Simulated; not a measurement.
Given:

LiAlO2:
```
CELL_PARAMETERS angstrom
      1.41273     0.81564     4.78315
     -1.41273     0.81564     4.78315
      0.00000    -1.63128     4.78315
ATOMIC_POSITIONS crystal
  Li 0.00000 0.00000 0.00000
  Al 0.50000 0.50000 0.50000
  O  0.23840 0.23840 0.23840
  O  0.76160 0.76160 0.76160
```

This is the PBE-relaxed structure.

Problem. All from PBE in a plane-wave PAW code, unless another level is named. Estimate the formation energy from the elements (no fitted shifts).

Solution. -2.69 eV/atom.

Problem. Give the smallest direct gap on the standard path.

Solution. 6.29 eV.

Problem. Give the band gap.

Solution. 6.17 eV (indirect).

Problem. Predict the conduction-band minimum.

Solution. at Γ.

Space group R-3m. The first step of the workflow began from a Materials Project structure, measured or hypothetical; the Crystallography Open Database copy checked does not list it. COD files the formula under space group No. 92, so this cell is another polymorph or a model. Whether it is the stable phase at ambient conditions was not checked. The cell was relaxed with PBE under the symmetry of its start; its stability against distortions is not shown here. The references are the lowest solids computed at this level, not always the standard phases (solids in place of the gases).

Potentials: the later of the program's two PAW sets.
